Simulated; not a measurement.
Li3VS4:
```
CELL_PARAMETERS angstrom
      5.74456     0.00000     0.00000
      0.00000     5.74456     0.00000
      0.00000     0.00000     5.74456
ATOMIC_POSITIONS crystal
  Li 0.00000 0.00000 0.50000
  Li 0.50000 0.00000 0.00000
  Li 0.00000 0.50000 0.00000
  V  0.00000 0.00000 0.00000
  S  0.21393 0.21393 0.21393
  S  0.21393 0.78607 0.78607
  S  0.78607 0.78607 0.21393
  S  0.78607 0.21393 0.78607
```

Tensor components refer to the Cartesian frame of this cell.

Question: Give the high-frequency dielectric tensor and the Born effective charge tensors of the independent atoms from DFPT, LDA (plane waves, PAW).

Answer: 
ε∞:
```
3.47  0.00  0.00
0.00  3.47  0.00
0.00  0.00  3.47
```
Z* of atom 1 (Li), rows: field, columns: displacement, in e:
```
0.23  0.00  0.00
0.00  0.23  0.00
0.00  0.00  1.67
```
Z* of atom 4 (V), rows: field, columns: displacement, in e:
```
1.65  0.00  0.00
0.00  1.65  0.00
0.00  0.00  1.65
```
Z* of atom 5 (S), rows: field, columns: displacement, in e:
```
-0.95  -0.44  -0.44
-0.44  -0.95  -0.44
-0.44  -0.44  -0.95
```

Space group P-43m. The first step of the workflow began from a Materials Project structure, measured or hypothetical; the Crystallography Open Database copy checked does not list it. Whether it is the stable phase at ambient conditions was not checked. Symmetry was held in the LDA relaxation; phonons on a q-mesh show no instability. No spin polarisation was allowed.

Potentials: the later of the program's two PAW sets.
